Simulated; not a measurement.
K:
```xyz
3
Lattice="2.3350 1.3481 11.2969 -2.3350 1.3481 11.2969 0.0000 -2.6962 11.2969" Properties=species:S:1:pos:R:3 pbc="T T T"
K      0.0000     0.0000     0.0000
K      0.0000     0.0000    26.3596
K      0.0000     0.0000     7.5309
```

Relaxed with PBEsol. Special points in fractions of this cell's reciprocal vectors: Γ (0.000, 0.000, 0.000); T (0.500, 0.500, 0.500); H2 (0.824, 0.176, 0.500); H0 (0.500, -0.176, 0.176); L (0.500, 0.000, 0.000); S0 (0.338, -0.338, 0.000); S2 (0.662, 0.000, 0.338); F (0.500, 0.000, 0.500).

Q: List the band energies nearest the Fermi level at these points for the unnamed program at the PBEsol level (PAW).

A: In eV from the Fermi level; about four levels below and three above (degenerate sets whole), none deeper than 8.9 eV; points with the same levels are listed once.

```tsv
k	below	above
Γ	-2.20 -0.91 -0.91	2.06 2.07 4.06 4.06
T	-1.86 -1.86	0.37 0.61 3.52
H2	–	0.86 0.92 0.97
L	–	0.15 0.27 0.73
S0	–	0.84 0.91 0.94
F	–	0.26 0.33 0.53
```

Space group R-3m (9R (Sm type)). The first step of the workflow began from a Materials Project structure, measured or hypothetical; the Crystallography Open Database copy checked does not list it. It is not the phase usual at ambient conditions (space group No. 229). The cell was relaxed with PBEsol under the symmetry of its start; whether a distortion lowers the energy is not shown.

Potentials: the later of the program's two PAW sets.
